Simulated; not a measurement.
**What moves the field gradients of Na₂SnCSO₇?**

Cell of run 1: a Materials Project structure (computed, not necessarily an observed phase).

```cif
data_Na2SnCSO7
_symmetry_space_group_name_H-M 'P2_1/m'
_symmetry_Int_Tables_number 11
_cell_length_a 5.4766
_cell_length_b 7.1066
_cell_length_c 9.3795
_cell_angle_alpha 90.000
_cell_angle_beta 92.670
_cell_angle_gamma 90.000
loop_
_atom_site_label
_atom_site_type_symbol
_atom_site_symmetry_multiplicity
_atom_site_Wyckoff_symbol
_atom_site_fract_x
_atom_site_fract_y
_atom_site_fract_z
Na Na 4 f 0.7650 0.4959 0.7900
Sn Sn 2 e 0.2334 0.7500 0.6260
C C 2 e 0.2632 0.7500 0.9173
S S 2 e 0.2681 0.2500 0.6065
O11 O 2 e 0.7339 0.2500 0.9481
O12 O 2 e 0.0543 0.7500 0.8385
O13 O 2 e 0.4634 0.7500 0.8437
O14 O 4 f 0.1406 0.0812 0.6631
O16 O 2 e 0.7548 0.7500 0.5548
O17 O 2 e 0.5297 0.2500 0.6534
```

One atom of each set is listed.

All runs are DFT with the program (plane waves and PAW, scalar-relativistic unless spin–orbit coupling is named, Γ-centred meshes, Fermi–Dirac smearing where given) in this cell.

Run 1: PBE, atoms as given; 420 eV, 4×3×3 k-points, smearing 0.02 eV.
Run 2: r2SCAN, atoms as given; 500 eV, 4×3×3 k-points, smearing 0.02 eV.
Run 3: PBE, atoms as given; 300 eV, 4×3×3 k-points, smearing 0.02 eV; this cutoff lies below the one recommended for these PAW files.

```
run    Sn V_zz (η)  O14 V_zz (η)  O16 V_zz (η)
  1  -18.40 (0.11)  13.62 (0.20)  13.41 (0.17)
```

The results of the other runs, out of order. V_zz in 10²¹ V/m²; 3 of the 10 sets of like atoms are followed.

```tsv
result	Sn V_zz (η)	O14 V_zz (η)	O16 V_zz (η)
A	-19.20 (0.08)	14.10 (0.18)	13.96 (0.14)
B	-18.34 (0.11)	13.07 (0.20)	12.82 (0.17)
```

Problem. Which result belongs to which run?

Solution. A is run 2, B is run 3. Taken one at a time, the functional (r2SCAN with its higher cutoff) moves the tensors on these sites by up to 0.85 (largest principal value of the change, on Sn), the cutoff by 0.59 (O16).

Without spin–orbit coupling (the program notes it for Sn) the gradients can shift by some per cent, and by up to a factor of two, as the program warns. With these PAW files V_zz is typically within 2 to 3 % of all-electron values, but misses above 10 % occur on Sn. In runs 1, 2, 3 the atoms aren't at the calculated equilibrium (largest force 0.74, 1.3, 0.44 eV/Å).

Time and hardware: 3 timed runs behind this (inputs of 24 atoms) needed 18 to 56 s of wall time each, on one thread of Intel Xeon 6975P-C (Granite Rapids). Launch command: `dft run input.yaml --threads 1 --pin off --max-ram 2560MiB --backend cpu --events-out ev --progress --plain --runs-dir out`. The hosts were shared, so the times are rough. The program was a development build.
